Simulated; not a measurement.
Input:

Input:
```yaml
crystal:
  lattice:
    - [0.0, 4.132123667, 4.2858133173]
    - [2.4009222403, 0.0, 4.2858133173]
    - [2.4009222403, 4.132123667, 0.0]
  atoms:
    - { symbol: Ti, position: [0.75, 0.75, 0.75] }
    - { symbol: Ti, position: [0.5, 0.5, 0.5] }
    - { symbol: Si, position: [0.0873406087, 0.4126593913, 0.0873406087] }
    - { symbol: Si, position: [0.4126593913, 0.0873406087, 0.4126593913] }
    - { symbol: Si, position: [0.1626593913, 0.8373406087, 0.1626593913] }
    - { symbol: Si, position: [0.8373406087, 0.1626593913, 0.8373406087] }
kpoints:
  mp_grid: { grid: [11, 11, 11] }
  band_path:
    path:
      - [[0.0, 0.0, 0.0], [0.5, 0.0, 0.5], [1.0, 0.5, 0.5], [0.5, 0.5, 0.0], [0.0, 0.0, 0.0], [0.0, 0.4128580243, 0.4128580243]]  # Γ-Y-T-Z-Γ-Σ_0
      - [[1.0, 0.5871419757, 0.5871419757], [1.0, 0.5, 0.5]]  # U_0-T
      - [[0.5, 0.0, 0.5], [0.5, 0.2440552531, 0.7440552531]]  # Y-C_0
      - [[0.5, 0.7559447469, 0.2559447469], [0.5, 0.5, 0.0]]  # A_0-Z
      - [[0.0, 0.0, 0.0], [0.5, 0.5, 0.5]]  # Γ-L
    npoints: 12
basis: { xc_grid: 2 }
hamiltonian:
  xc: pbe
  pseudopotentials: { kind: paw }
scf:
  n_extra_bands: 12
  convergence: { dr2_threshold: 0.0000000001 }
  occupations: { method: gaussian, width: 0.05 }
checkpoint: { write: metal.run }
output:
  forces: true
  stress: true
  eigenvalues: true
  cutoff_correction: 700 eV
  dos:
    e_range: [-15.0, 12.0]
    de: 0.05
    nscf_kmesh: { grid: [17, 17, 17] }
    projected: { site_lists: { cell: [Si, Ti] } }
```

Output (shortened):

```
Pseudopotential: Ti, paw, valence charge 12
Pseudopotential: Si, paw, valence charge 4
Functional definition: PBE
Crystal: 6 atoms, lattice volume = 85.038 Å³
Basis set: ecut = 420 eV, 1627 PW (Γ), exchange–correlation on 80×72×64 points (8 copies of the dense FFT grid, shifted against one another)
Bands: 32, of which v1, the nominal top of the filled ones, is band 20 counted from 1 (19 counted from 0)
Symmetry: 8 space group operations
Space group: Fddd (ITA 70), of the structure as read, at distance tolerance 4.4e-5 Å
k-points: 216 of 1331
SCF iter   1: F=—  HF=-7545.924886 eV  |F-HF|=—  |Δ(HF+E_count)|=         —  Δρ=3.97e-3  dr2=1.86e-2  ethr=1.77e-3  ⟨swp⟩=5.6  Hψ=32796  notcnv=0  defer=118
preconditioner: auto → Kerker (q_TF=auto, 2.406 Å⁻¹)
SCF iter   2: F=—  HF=-7545.923568 eV  |F-HF|=—  |Δ(HF+E_count)|=   1.32e-3  Δρ=2.15e-3  dr2=5.38e-3  ethr=4.64e-5  ⟨swp⟩=1.1  Hψ=8652  notcnv=0  defer=494
SCF iter   3: F=—  HF=-7545.923055 eV  |F-HF|=—  |Δ(HF+E_count)|=   5.13e-4  Δρ=2.83e-4  dr2=9.55e-5  ethr=1.35e-5  ⟨swp⟩=2.2  Hψ=7346  notcnv=0  defer=494
SCF iter   4: F=—  HF=-7545.923033 eV  |F-HF|=—  |Δ(HF+E_count)|=   2.15e-5  Δρ=6.42e-5  dr2=2.66e-6  ethr=2.39e-7  ⟨swp⟩=2.1  Hψ=8188  notcnv=0  defer=494
SCF iter   5: F=—  HF=-7545.923035 eV  |F-HF|=—  |Δ(HF+E_count)|=   1.83e-6  Δρ=1.43e-5  dr2=1.43e-7  ethr=6.65e-9  ⟨swp⟩=2.5  Hψ=8796  notcnv=0  defer=494
SCF iter   6: F=—  HF=-7545.923035 eV  |F-HF|=—  |Δ(HF+E_count)|=   7.09e-9  Δρ=1.79e-6  dr2=2.13e-9  ethr=3.58e-10  ⟨swp⟩=2.5  Hψ=8215  notcnv=0  defer=494
SCF iter   7: F=-7545.923035 eV  HF=-7545.923035 eV  |F-HF|=2.64e-11  |Δ(HF+E_count)|=  1.28e-10  Δρ=3.11e-7  dr2=7.05e-11  ethr=1.00e-12  ⟨swp⟩=8.7  Hψ=30453  notcnv=0
SCF 1 converged in 7 iterations: F = -7545.923035 eV  dr2 = 7.05e-11
NSCF: frozen V_eff on 113 k-points
NSCF: frozen V_eff on 729 k-points
SCF converged after 7 iterations
Free energy (F): -7545.923035 eV
Harris-Foulkes:  -7545.923035 eV  (|F-HF|=2.64e-11)
Internal energy: -7545.920158 eV  (E = F + TS)
E sigma→0 (E₀):  -7545.921596 eV
Entropy (-TS):   -0.002877 eV (-0.479 meV/atom)
Estimated correction to a cutoff of 700 eV: -0.004492 eV
Fermi energy:    12.438091 eV
--- Per-component energies (eV) ---
  E_band       = -221.479777
  E_kinetic    = 717.918906
  E_local      = -2039.032718  (includes V_loc(G=0)·N_el)
  E_nonlocal   = 116.789543
  E_hartree    = 887.669175
  E_xc         = -422.898170
  E_vxc        = -440.728658  (∫ρ·V_xc dr)
  E_paw        = -4145.976165  (= ΣΔE_a)
  E_vpaw       = -351.765203  (= ΣTr[D̂ρ^β])
  E_aug_tail   = 0.000260  (compensation charges beyond the density's cutoff)
  E_ewald      = -2660.390988
  E_smearing   = -0.002877  (= −TS)
  E_closure    =  0.000000  (closes the sum)
  Σ components = -7545.923035   (vs F -7545.923035, Δ=0.00e0)
  [band-id]    e_kinetic+e_local+e_nonlocal+2·e_hartree+e_vxc+e_vpaw+e_augmentation_tail = -221.479520   (vs E_band -221.479777, Δ=2.57e-4)
--- Forces (eV/Å), atoms counted from 1 ---
  atom   1  Ti     0.00000000     0.00000000     0.00000000
  atom   2  Ti     0.00000000     0.00000000     0.00000000
  atom   3  Si     0.00000000     0.00003595     0.00000000
  atom   4  Si     0.00000000    -0.00003595     0.00000000
  atom   5  Si     0.00000000    -0.00003595     0.00000000
  atom   6  Si     0.00000000     0.00003595     0.00000000
  max |Σ_I F_I| component: 0.00e0 eV/Å
--- Stress (GPa, compression-positive) ---
        0.002143       0.000000       0.000000
        0.000000       0.004337       0.000000
        0.000000       0.000000      -0.003640
  P = ⅓ Tr σ = 0.0009 GPa (0.009 kbar)
--- Band table (eV; the first three rows and the last of 216) ---
  k-point 0: bands = ["-43.8416", "-43.8148", "-20.2193", "-20.2150", "-20.1341", "-20.1198", "-20.1077", "-20.0988", "-0.0718", "5.7553", "6.7002", "7.0952", "7.4607", "8.6978", "8.7152", "9.9328", "10.1888", "10.3827", "10.6684", "11.0997", "11.5290", …
  k-point 1: bands = ["-43.8412", "-43.8152", "-20.2192", "-20.2144", "-20.1364", "-20.1198", "-20.1072", "-20.0988", "0.0144", "5.6365", "6.2968", "7.0036", "7.7252", "8.6631", "8.8992", "9.9114", "10.0925", "10.3494", "11.0134", "11.1253", "11.5087", …
  k-point 2: bands = ["-43.8400", "-43.8163", "-20.2207", "-20.2111", "-20.1428", "-20.1197", "-20.1062", "-20.0984", "0.2689", "5.3482", "5.5743", "6.9180", "7.7951", "8.5839", "9.3435", "9.5717", "10.4562", "10.5445", "11.2579", "11.3240", "11.6440", …
  k-point 215: bands = ["-43.8283", "-43.8278", "-20.1934", "-20.1896", "-20.1633", "-20.1584", "-20.1010", "-20.0995", "1.8856", "1.8982", "6.4875", "7.1471", "7.7931", "8.6300", "9.4339", "9.6876", "10.8580", "10.9283", "11.4439", "11.4811", "13.2363", …
```

Cost: about 2.2 core-minutes (a rough figure) on shared cores.

The PBE relaxation kept the symmetry of its start; of distortions, only those at the zone centre were tested. No spin polarisation was allowed.

Potentials: the later of the program's two PAW sets.

The program is a plane-wave DFT code.
